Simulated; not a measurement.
Ca₂ZnN₂:
```cif
data_Ca4N4Zn2
_chemical_formula_sum 'Zn2 Ca4 N4'
_space_group_name_H-M_alt 'I4/mmm'
_space_group_IT_number 139
_space_group_name_Hall '-I 4 2'
_cell_length_a 3.59515
_cell_length_b 3.59515
_cell_length_c 12.58498
_cell_angle_alpha 90.000
_cell_angle_beta 90.000
_cell_angle_gamma 90.000
loop_
_atom_site_label
_atom_site_type_symbol
_atom_site_symmetry_multiplicity
_atom_site_Wyckoff_symbol
_atom_site_fract_x
_atom_site_fract_y
_atom_site_fract_z
_atom_site_occupancy
Zn1 Zn 2 a 0.00000 0.00000 0.00000 1
Ca1 Ca 4 e 0.00000 0.00000 0.33660 1
N1 N 4 e 0.00000 0.00000 0.14610 1
```
(The calculation used a cell of 5 atoms; values per cell refer to that cell.)

Relaxed at zero pressure with plane-wave PAW PBE.

Question: The volume is raised by 9 % and shape and atoms relax at that volume. What pressure results, and how do the axes share the change?

Answer: -5.5 GPa; a 3.6 %, b 3.6 %, c 1.5 %; the energy rises by 27 meV/atom.

Question: Give the new structure.

Answer: 
Space group I4/mmm (No. 139); a = b = 3.725 Å, c = 12.779 Å, α = β = γ = 90.00°

| atom | site | symmetry | x | y | z |
|---|---|---|---|---|---|
| Zn | 2a | 4/mmm | 0.0000 | 0.0000 | 0.0000 |
| Ca | 4e | 4mm | 0.0000 | 0.0000 | 0.3348 |
| N | 4e | 4mm | 0.0000 | 0.0000 | 0.1456 |

The phase is kept; no other phase was compared at this pressure.

The workflow started from an entry of the Crystallography Open Database (COD). Whether it is the stable phase at ambient conditions was not checked. The PBE relaxation kept the symmetry of its start; whether a distortion lowers the energy is not shown.

Potentials: the later of the program's two PAW sets.
